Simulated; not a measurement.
TaS$_{2}$:
```xyz
3
Lattice="3.3701 0.0000 0.0000 -1.6851 2.9186 0.0000 0.0000 0.0000 6.0128" Properties=species:S:1:pos:R:3 pbc="T T T"
Ta     0.0000     0.0000     0.0000
S      0.0000     1.9457     1.5168
S      1.6851     0.9729     4.4960
```

This is the r²SCAN+D4-relaxed structure.

Problem. All from DFT-r²SCAN+D4 with PAW potentials, unless another level is named. Give the highest zone-centre frequency.

Solution. 377 cm⁻¹.

Problem. Give the Hill bulk and shear moduli.

Solution. 43.8 and 30.4 GPa.

Space group P-3m1 (CdI2 type). Symmetry was held in the r²SCAN+D4 relaxation; of distortions, only those at the zone centre were tested. The run is not spin-polarised. With an odd number of electrons in the cell and no spin polarisation, the count alone makes it a metal. As this level gives no gap, shear constants depend on the k-mesh and smearing (Fermi–Dirac, 0.1 eV here). As this level gives no gap, phonon frequencies hold no LO–TO term and depend on the k-mesh and smearing (Fermi–Dirac, 0.1 eV here). Spin–orbit coupling is left out wherever it is not named.

Potentials: the later of the program's two PAW sets.
